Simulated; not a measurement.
Cu₂Se:
```
Cu2Se
1.0
    0.00000     2.90181     2.90181
    2.90181     0.00000     2.90181
    2.90181     2.90181     0.00000
Cu Se
2 1
Direct
  0.75000   0.75000   0.75000
  0.50000   0.50000   0.50000
  0.00000   0.00000   0.00000
```

Relaxed with PBE. Special points in fractions of this cell's reciprocal vectors: Γ (0.000, 0.000, 0.000); X (0.500, 0.000, 0.500); U (0.625, 0.250, 0.625); K (0.375, 0.375, 0.750); L (0.500, 0.500, 0.500); W (0.500, 0.250, 0.750).

Problem. List the band energies nearest the Fermi level at these points for PBE in a plane-wave PAW code.

Solution. In eV from the Fermi level; about four levels below and three above (degenerate sets whole), none deeper than 8.9 eV; points with the same levels are listed once.

```json
[
 {"k": "Γ", "below": "-1.63 -1.63 -1.63 -0.18 -0.18 -0.18", "above": "5.39 5.39 5.39"},
 {"k": "X", "below": "-1.68 -1.54 -1.54 -0.05", "above": "3.65 7.96 8.37 8.37"},
 {"k": "U", "below": "-1.67 -1.61 -1.56 -1.32", "above": "1.12 4.42 6.57"},
 {"k": "L", "below": "-1.69 -1.69 -1.61 -0.16 -0.16", "above": "0.87 3.93 3.93"},
 {"k": "W", "below": "-1.73 -1.69 -1.57 -1.52", "above": "2.68 3.98 4.87"}
]
```

Space group F-43m. The workflow started from an entry of the Crystallography Open Database (COD). Its standing as an ambient phase is unchecked. The cell was relaxed with PBE under the symmetry of its start; its stability against distortions is not shown here. No spin polarisation was allowed. Spin–orbit coupling is left out wherever it is not named.

Potentials: the later of the program's two PAW sets.
